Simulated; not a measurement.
LaN:
```cif
data_La4N4
_chemical_formula_sum 'La4 N4'
_space_group_name_H-M_alt 'Fm-3m'
_space_group_IT_number 225
_space_group_name_Hall '-F 4 2 3'
_cell_length_a 5.30529
_cell_length_b 5.30529
_cell_length_c 5.30529
_cell_angle_alpha 90.000
_cell_angle_beta 90.000
_cell_angle_gamma 90.000
loop_
_atom_site_label
_atom_site_type_symbol
_atom_site_symmetry_multiplicity
_atom_site_Wyckoff_symbol
_atom_site_fract_x
_atom_site_fract_y
_atom_site_fract_z
_atom_site_occupancy
La1 La 4 a 0.00000 0.00000 0.00000 1
N1 N 4 b 0.50000 0.50000 0.50000 1
```
(The calculation used a cell of 2 atoms; values per cell refer to that cell.)

Relaxed with r²SCAN. 

Problem. HSE06 on this cell (PAW) gives a gap of 0.79 eV. What does r²SCAN give?

Solution. 0.20 eV.

Cost on shared cores: the r²SCAN run (SCF on a 9×9×9 mesh, then bands and DOS) about 13 core-seconds (a rough figure), the HSE06 run (SCF on 7×7×7, then a few points) around 2.0 core-minutes (rough); the tasks are unlike.

The start of the workflow was typed in or built on a structure type; the Crystallography Open Database files this formula in space group No. 225, but the cells were not matched. Whether it is the stable phase at ambient conditions was not checked. The cell was relaxed with r²SCAN under the symmetry of its start; whether a distortion lowers the energy is not shown. Scalar-relativistic: spin–orbit coupling is off unless named, which matters more the heavier the elements.

Potentials: the later of the program's two PAW sets.

The program is a plane-wave DFT code.
